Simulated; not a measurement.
Al3SiCN3:
```cif
data_CAl3N3Si
_chemical_formula_sum 'Al3 N3 Si1 C1'
_space_group_name_H-M_alt 'P3m1'
_space_group_IT_number 156
_space_group_name_Hall 'P 3 -2"'
_cell_length_a 3.12632
_cell_length_b 3.12632
_cell_length_c 9.98640
_cell_angle_alpha 90.000
_cell_angle_beta 90.000
_cell_angle_gamma 120.000
loop_
_atom_site_label
_atom_site_type_symbol
_atom_site_symmetry_multiplicity
_atom_site_Wyckoff_symbol
_atom_site_fract_x
_atom_site_fract_y
_atom_site_fract_z
_atom_site_occupancy
Al1 Al 1 c 0.66667 0.33333 0.99942 1
N1 N 1 c 0.66667 0.33333 0.19504 1
Al2 Al 1 a 0.00000 0.00000 0.24534 1
N2 N 1 a 0.00000 0.00000 0.44049 1
Al3 Al 1 c 0.66667 0.33333 0.49045 1
N3 N 1 c 0.66667 0.33333 0.68753 1
Si1 Si 1 a 0.00000 0.00000 0.76159 1
C1 C 1 a 0.00000 0.00000 0.93465 1
```

Relaxed at zero pressure with PBEsol in a plane-wave PAW code.

**Question.** The volume is raised by 6 % and shape and atoms relax at that volume. What pressure results, and how do the axes share the change?

**Answer.** -10.0 GPa; a 1.8 %, b 1.8 %, c 2.3 %; the energy rises by 21 meV/atom.

**Question.** The gap sampled on the k-mesh is 0.38 eV before. And after?

**Answer.** 0.12 eV.

**Question.** Give the new structure.

**Answer.** 
Space group P3m1 (No. 156); a = b = 3.1829 Å, c = 10.2125 Å, α = β = 90.00°, γ = 120.00°

| atom | site | symmetry | x | y | z |
|---|---|---|---|---|---|
| Al | 1c | 3m. | 0.6667 | 0.3333 | 0.9985 |
| N | 1c | 3m. | 0.6667 | 0.3333 | 0.1941 |
| Al | 1a | 3m. | 0.0000 | 0.0000 | 0.2454 |
| N | 1a | 3m. | 0.0000 | 0.0000 | 0.4403 |
| Al | 1c | 3m. | 0.6667 | 0.3333 | 0.4912 |
| N | 1c | 3m. | 0.6667 | 0.3333 | 0.6882 |
| Si | 1a | 3m. | 0.0000 | 0.0000 | 0.7628 |
| C | 1a | 3m. | 0.0000 | 0.0000 | 0.9340 |

The phase is kept; no other phase was compared at this pressure.

The start of the workflow was typed in or built on a structure type; neither database checked (COD, Materials Project) lists it. Whether it is the stable phase at ambient conditions was not checked. The cell was relaxed with PBEsol under the symmetry of its start; its stability against distortions is not shown here.

Potentials: the earlier of the program's two PAW sets. The files were generated under PBE; for other functionals the program regenerates the frozen cores, and for LDA and PBEsol the local potential too.
